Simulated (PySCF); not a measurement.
**H3F3Mo (SMILES [F][MoH3]([F])[F]): properties at several levels of theory**

| quantity | value | level | conditions |
|---|---|---|---|
| dipole moment | 0.25 D | HF/def2-TZVPD, PySCF | [1] |
| dipole moment | 0.55 D | PBE/def2-TZVPD, PySCF | [1] |
| highest occupied level | -12.65 eV | HF/def2-TZVPD, PySCF | [1] |
| highest occupied level | -7.37 eV | PBE/def2-TZVPD, PySCF | [1] |
| mean static polarisability | 40.7 bohr³ | HF/def2-TZVPD, PySCF | [1] |
| mean static polarisability | 48.1 bohr³ | PBE/def2-TZVPD, PySCF | [1] |
| orbital gap | 13.27 eV | HF/def2-TZVPD, PySCF | [1] |
| orbital gap | 3.39 eV | PBE/def2-TZVPD, PySCF | [1] |

[1] gas phase, geometry B3LYP-D3(BJ)/def2-SVP; hypothetical molecule, run as a closed-shell singlet (other spin states not compared).

The dipole moments are magnitudes: the HF and PBE dipoles point in opposite directions along the threefold axis.

Read each number with its level of theory.
